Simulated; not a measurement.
CeO:
```xyz
2
Lattice="0.0000 2.4838 2.4838 2.4838 0.0000 2.4838 2.4838 2.4838 0.0000" Properties=species:S:1:pos:R:3 pbc="T T T"
Ce     0.0000     0.0000     0.0000
O      2.4838     2.4838     2.4838
```

Relaxed with r²SCAN.

### Question
Map the electron localisation function on the plane through (0.000, 0.000, 0.000) spanned by u = [1, 0, 0] and v = [0, 1, -1] in lattice vectors, from the unnamed program at the r²SCAN level (PAW).

### Answer
x is the fraction of u, y of v (the angle between them is 90°; rows are the nearest grid lines); atoms in the plane: Ce at (0.00, 0.00), O at (0.50, 0.50).
```
|  *@@%=.   .=%@@*  |
| :#@@%=.   .=%@@#: |
|*#@@@*:. . .:*@@@#*|
|@@@@#-..:::..-#@@@@|
|@@@#=..-+*+-..=#@@@|
|%%*-..-#%%%#-..-*%%|
|==:..-#@@@@@#-..:==|
|....-#@@%%%@@#-....|
|   :+%@%*=*%@%+:   |
|  .:*%@%=:=%@%*:.  |
|   :+%@%*=*%@%+:   |
|....-#@@%%%@@#-....|
|==:..-#@@@@@#-..:==|
|%%*-..-#%%%#-..-*%%|
|@@@#=..-+*+-..=#@@@|
|@@@@#-..:::..-#@@@@|
|*#@@@*:. . .:*@@@#*|
| :#@@%=.   .=%@@#: |
|  *@@%=.   .=%@@*  |
```
Scale: ten equal steps from 0.000 (start of ' ') to 0.875 (end of '@'), in the order ' .:-=+*#%@'; x runs from 0.000 to 1.00, y from 0.000 (bottom) to 1.00 (top).

The density is the valence pseudo-density with augmentation charge, so density and ELF within about 1 Å of a nucleus are not all-electron values.

Space group Fm-3m (rock salt). The first step of the workflow began from a Materials Project structure, measured or hypothetical; the Crystallography Open Database copy checked does not list it. Whether it is the stable phase at ambient conditions was not checked. The r²SCAN relaxation kept the symmetry of its start; of distortions, only those at the zone centre were tested. The run is not spin-polarised. The 4f shell is in the valence. No Hubbard U is applied. Spin–orbit coupling is left out wherever it is not named.

Potentials: the later of the program's two PAW sets.
